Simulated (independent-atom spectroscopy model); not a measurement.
SrCu₂Sb₂: X-ray fluorescence

Material: SrCu₂Sb₂, density 6.783 g/cm³ (from a DFT-relaxed cell). Calculated with the Sherman equation for a thick sample under monochromatic light: primary fluorescence only, ideal detector. Only a fixed set of main lines is modelled (Kα, Kβ; from Sc Lℓ, Lη, Lα, Lβ1-4,6,15, Lγ1-3; from Gd Mα and Mβ, which are rough), and Siegbahn partners within 80 eV are merged at their weighted mean. Lines under 1 keV or 0.3 % are left out.

Conditions: 8.048 keV photons, incidence 60°, take-off 40° from the surface.

| energy (keV) | assignment | relative intensity | depth (μm) |
| --- | --- | --- | --- |
| 1.806 | Sr Lα1,2 | 1.8 | 0.42 |
| 1.872 | Sr Lβ1 | 0.95 | 0.46 |
| 3.188 | Sb Lℓ | 2.9 | 1.1 |
| 3.437 | Sb Lη | 1.4 | 1.3 |
| 3.604 | Sb Lα1,2 | 100.0 | 1.4 |
| 3.844 | Sb Lβ1 | 60.0 | 1.6 |
| 3.915 | Sb Lβ3,4 | 24.0 | 1.7 |
| 3.980 | Sb Lβ6 | 0.95 | 1.8 |
| 4.101 | Sb Lβ2,15 | 16.3 | 1.9 |
| 4.349 | Sb Lγ1 | 6.0 | 1.3 |
| 4.600 | Sb Lγ2,3 | 3.4 | 1.2 |

The depth is the 1/e sampling depth of each line in this geometry.

Task: How do the shares of the listed intensity compare with the atomic fractions?

Result: Sb: 98.7 % of the intensity, 40.0 % of the atoms; Sr: 1.3 % of the intensity, 20.0 % of the atoms. Excitation, fluorescence yield and absorption in the matrix differ from line to line. No peak is listed for Cu (not excited, outside the range or under the cut).
